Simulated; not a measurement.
## AlB2, first-principles data

AlB$_{2}$:
```xyz
3
Lattice="2.9955 0.0000 0.0000 -1.4977 2.5941 0.0000 0.0000 0.0000 3.2622" Properties=species:S:1:pos:R:3 pbc="T T T"
Al     0.0000     0.0000     0.0000
B      1.4977     0.8647     1.6311
B      0.0000     1.7294     1.6311
```

Space group P6/mmm (No. 191); conventional cell a = 2.995 Å, b = 2.995 Å, c = 3.262 Å, α = 90.00°, β = 90.00°, γ = 120.00°.

Method: r²SCAN (plane waves, PAW). The cell and atoms are relaxed at this level. Other levels are named where they apply.

### Cell and energy

```
Quantity                                                       Result
-----------------------------------------------------  --------------
Volume per atom                                               8.45 Å³
Density                                                    3.18 g/cm³
Formation energy from the elements (no fitted shifts)  -0.045 eV/atom
```

### Electronic structure

```
Quantity                                                                    Result
------------------------------------  --------------------------------------------
Electronic character                                             metallic (no gap)
Density of states at the Fermi level  0.12 states/eV per atom (mean over ±0.08 eV)
```

### Mechanics

```
Property                                                                                        Value
--------------------------------------------  -------------------------------------------------------
Bulk modulus (Birch–Murnaghan fit)                                                            184 GPa
Pressure derivative B′                                                                            4.1
Elastic constants (relaxed ions, GPa)         C11 = 590, C12 = 95.1, C13 = 4.7, C33 = 407, C44 = 44.0
Mechanical stability                                           stable (all eigenvalues of C positive)
Hill bulk and shear moduli                                                            194 and 126 GPa
Young's modulus                                                                               311 GPa
Poisson's ratio                                                                                  0.23
Debye temperature from the elastic constants                                                   1020 K
```

### Phonons

```
Property                                       Result
-----------------------------  ----------------------
Highest zone-centre frequency                987 cm⁻¹
Zone-centre stability          no imaginary mode at Γ
```

### Charges

```
Quantity                    Result
-------------  -------------------
Bader charges  Al +2.32, B -1.16 e
```

The r²SCAN relaxation kept the symmetry of its start. As this level gives no gap, shear constants depend on the k-mesh and smearing (Fermi–Dirac, 0.1 eV here). As this level gives no gap, phonon frequencies hold no LO–TO term and depend on the k-mesh and smearing (Fermi–Dirac, 0.1 eV here). On the denser mesh and wider smearing of the elastic run this cell carries a stress of 0.7 GPa. The references are the lowest solids computed at this level, not always the standard phases.

Potentials: the later of the program's two PAW sets.
